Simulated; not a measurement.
## How the vibrations of CdAg change with volume

Computed with DFT LDA, scalar-relativistic, plane waves, PAW. Cutoff 420 eV, 12×12×12 k-points (Γ-centred), Fermi-Dirac smearing of 0.15 eV. No spin polarisation. Phonons by linear response, acoustic sum rule imposed.

The cell, relaxed at this level:
```
Cd Ag
1.0
     3.26452    0.00000    0.00000
     0.00000    3.26452    0.00000
     0.00000    0.00000    3.26452
Cd Ag
1 1
Direct
  0.50000 0.50000 0.50000
  0.00000 0.00000 0.00000
```

In a metal, frequencies depend on the k mesh and the smearing, soft modes most.

Cells at 0.98 and 1.02 times the equilibrium volume were relaxed in shape and atoms as far as symmetry leaves them free; γ = −d ln ν / d ln V, modes matched by rank.

Problem. Give the optical frequencies at Γ (cm⁻¹) at the three volumes and the mode Grüneisen parameters.

Solution.
| 0.98 V | V | 1.02 V | γ | degeneracy |
| --- | --- | --- | --- | --- |
| 152 | 144 | 137 | 2.65 | 3 |

Problem. What pressures hold the two strained cells, and what bulk modulus follows?

Solution. 2.39 GPa at 0.98 V and -2.11 GPa at 1.02 V, so B = −dP/d ln V ≈ 113 GPa.

Time and hardware: 6 of the runs behind this needed 2.6 to 34 s of wall time each (median 13 s), on one thread of Arm Neoverse V2 or Intel Xeon 6975P-C (Granite Rapids). The hosts were shared with other jobs. The program was a development build.
